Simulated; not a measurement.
A 4-atom cell of CaZrN₂ (R-3m) from a materials database, relaxed with r2SCAN, was run under altered settings. All numbers are computed, without spin polarisation but where a row says otherwise.

```
CELL_PARAMETERS angstrom
1.65507 0.95555 5.59631
-1.65507 0.95555 5.59631
0.00000 -1.91111 5.59631
ATOMIC_POSITIONS crystal
Ca 0.00000 0.00000 0.00000
Zr 0.50000 0.50000 0.50000
N 0.23827 0.23827 0.23827
N 0.76173 0.76173 0.76173
```

The base run's other keys:
```yaml
kpoints:
  mp_grid: { grid: [4, 4, 4] }
hamiltonian:
  xc: hse06
scf:
  occupations: { method: fixed }
  n_extra_bands: 5
```

It takes 15 iterations with 1051 plane waves at 420 eV and 13 k points, and leaves a mean stress of -1.47 GPa. The gap over this mesh is 1.399 eV. It ran on 4 threads of Arm Neoverse N1, with other jobs on the host.

Outcomes, with energy and stress as changes against the base:
```csv
setting,outcome,ΔF (meV/atom),Δ mean stress (GPa),gap on the mesh (eV),iterations,wall time
"PBE hybrid, exx coeff 0.1, omega 0.3 1/Å",converged,–,+2.0,0.734,14,17 s
"PBE hybrid, exx coeff 0.1, omega 0.1 1/Å",converged,–,+1.8,0.924,15,17 s
"PBE hybrid, exx coeff 1.0, omega 0.1 1/Å",converged,–,-8.8,6.384,30,25 s
"PBE hybrid, exx coeff -0.2, omega 0.2078 1/Å",refused,–,–,–,–,0.04 s
scf.occupations: cold 0.5 (narrowed to 0.19 eV by the program),converged,0.0,0.0,1.399,28,19 s
```
A dash marks a value that wasn't obtained or can't be compared. Stress is positive in compression. The base took 18 s.

- PBE hybrid, exx coeff 0.1, omega 0.3 1/Å. That is 10 % exact exchange, screened with ω = 0.3 1/Å, against HSE06's 25 % screened at 0.208 1/Å. The mean stress moves by +2.0 GPa and the gap on the mesh by -0.666 eV (to 0.734). Totals of different functionals aren't comparable.
- PBE hybrid, exx coeff 0.1, omega 0.1 1/Å. That is 10 % exact exchange, screened with ω = 0.1 1/Å, against HSE06's 25 % screened at 0.208 1/Å. The mean stress moves by +1.8 GPa and the gap on the mesh by -0.476 eV (to 0.924). Totals of different functionals aren't comparable. The program warns that on this mesh the truncation of the exchange isn't bounded, so part of the change can be an error of the mesh.
- PBE hybrid, exx coeff 1.0, omega 0.1 1/Å. That is 100 % exact exchange, screened with ω = 0.1 1/Å, against HSE06's 25 % screened at 0.208 1/Å. The mean stress moves by -8.8 GPa and the gap on the mesh by +4.985 eV (to 6.384). Totals of different functionals aren't comparable. The program warns that on this mesh the truncation of the exchange isn't bounded, so part of the change can be an error of the mesh.
- PBE hybrid, exx coeff -0.2, omega 0.2078 1/Å. The program doesn't start. Error: invalid value for `hamiltonian.xc.exx.coeff`: must be finite and in (0, 1]; got -0.2

Within 1 meV an atom, 0.1 GPa and 0.005 eV of the base stay: scf.occupations: cold 0.5.

Spin-orbit coupling is left out.

The stress of a hybrid is loosely converged in these runs.

The meshes of the hybrids are coarse, so their gaps aren't converged to the digits shown.
